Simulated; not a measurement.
HfP4Si2:
```yaml
crystal:
  lattice:
    - [3.60185, 0.00000, 0.00000]
    - [-1.80092, 3.11929, 0.00000]
    - [0.00000, 0.00000, 45.00000]
  atoms:
    - { symbol: P, position: [0.33333, 0.66667, 0.39637] }
    - { symbol: Si, position: [0.66667, 0.33333, 0.41730] }
    - { symbol: P, position: [0.66667, 0.33333, 0.46636] }
    - { symbol: Hf, position: [0.00000, 0.00000, 0.50000] }
    - { symbol: P, position: [0.33333, 0.66667, 0.53364] }
    - { symbol: Si, position: [0.33333, 0.66667, 0.58270] }
    - { symbol: P, position: [0.66667, 0.33333, 0.60363] }
```
Free-standing layer in the xy plane with vacuum along z and no interaction between images.

Relaxed with r²SCAN+D4. Special points in fractions of this cell's reciprocal vectors: Γ (0.000, 0.000, 0.000); M (0.500, 0.000, 0.000); K (0.333, 0.333, 0.000).

Q: List the band energies nearest the Fermi level at these points for plane-wave PAW r²SCAN+D4.

A: In eV from the Fermi level; about four levels below and three above (degenerate sets whole), none deeper than 8.9 eV; points with the same levels are listed once.

```csv
k,below,above
Γ,-2.02 -2.02 -1.85 -1.85 -1.58,0.64 0.64 0.67
M,-2.16 -1.44 -0.61 -0.30,1.05 1.26 2.13
K,-3.95 -3.94 -3.94 -2.19 -1.90 -1.90,2.07 2.07 2.15
```

Space group P-3m1 (MA2Z4 (octahedral core, outer Z over the far inner Z)-type). The layer was typed in or built on a layer type; whether it exists free-standing was not checked. Symmetry was held in the r²SCAN+D4 relaxation; its stability against distortions is not shown here. No spin polarisation was allowed. Scalar-relativistic: spin–orbit coupling is off unless named, which matters more the heavier the elements.

Potentials: the later of the program's two PAW sets.
